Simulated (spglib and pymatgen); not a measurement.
## AlIr: a form to analyse

```
CELL_PARAMETERS angstrom
      2.99455     0.00000     0.00000
      0.00000     2.99455     0.00000
      0.00000     0.00000     2.99455
ATOMIC_POSITIONS crystal
  Al 0.00000 0.00000 0.00000
  Ir 0.50000 0.50000 0.50000
```

Problem. Compute the reciprocal basis b1, b2, b3 (a_i·b_j = 2π δ_ij).

Solution. rows in 1/Å:
```
2.0982  0.0000  0.0000
0.0000  2.0982  0.0000
0.0000  0.0000  2.0982
```

Zone volume 9.237 Å⁻³.

Problem. Reduce the Γ-centred 7×7×7 Monkhorst–Pack mesh by symmetry and time reversal: how many points are left?

Solution. 20 of 343.

Structure: Materials Project mp-1885, relaxed with DFT. Worked out with spglib and pymatgen to 0.01 Å.
